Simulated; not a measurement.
LiGaIr (space group P6_3/mmc)

```yaml
crystal:
  lattice:
    - [4.02842, 0.00000, 0.00000]
    - [-2.01421, 3.48872, 0.00000]
    - [0.00000, 0.00000, 5.40011]
  atoms:
    - { symbol: Li, position: [0.33333, 0.66667, 0.75000] }
    - { symbol: Li, position: [0.66667, 0.33333, 0.25000] }
    - { symbol: Ga, position: [0.33333, 0.66667, 0.25000] }
    - { symbol: Ga, position: [0.66667, 0.33333, 0.75000] }
    - { symbol: Ir, position: [0.00000, 0.00000, 0.00000] }
    - { symbol: Ir, position: [0.00000, 0.00000, 0.50000] }
```

Equation-of-state scan: isotropic scaling of the cell above, V₀ being its volume. Symmetry pins the atoms to their sites.

Level of theory: PBEsol (plane waves to 420 eV, PAW, scalar-relativistic). k mesh 13×13×9 (Γ-centred), Fermi-Dirac smearing 0.05 eV. The energy includes the smearing's −TS. Compression counts positive. With the shape held, the modulus is that of even scaling; a crystal free to change shape is softer. LiGaIr is run without spin polarisation. LiGaIr was relaxed with its symmetry unable to fall. Spin-orbit coupling is left out, though Ir is heavy. This structure of LiGaIr comes from the Materials Project and wasn't matched to a measured cell, so whether it has been observed is unchecked. The zero of ΔE is the relaxed starting cell. The last digit holds for this mesh only.

```tsv
V (Å³/atom)	ΔE (meV/atom)
11.890	25.4
12.042	15.9
12.194	8.7
12.345	3.8
12.497	0.9
12.649	0.0
12.801	0.9
12.952	withheld
13.104	7.6
13.256	13.2
13.408	20.1
```

Fit a third-order Birch-Murnaghan form (E₀, V₀, B₀, B₀′ free) to the given rows and predict ΔE at V = 12.952.

Least squares on the 10 given rows: ΔE = E₀ + (9V₀B₀/16)·y²·[2 + (B₀′ − 4)y], y = (V₀/V)^(2/3) − 1, with V₀ = 12.648 Å³/atom, B₀ = 158.5 GPa (160.2 GPa = 1 eV/Å³; the term in eV is multiplied by 1000), B₀′ = 4.91, E₀ = 0.01 meV/atom; root-mean-square residual 0.03 meV/atom. At 12.952 the fit gives 3.5 meV/atom; the calculation gives 3.4 meV/atom, so the two agree to about one unit in the last digit, which is no more than rounding can make. For the pressure the fit gives -3.6 GPa against the computed -3.6 GPa.

(A scan under strain: stresses follow from slopes of the energy per volume, elastic moduli from its curvatures.)
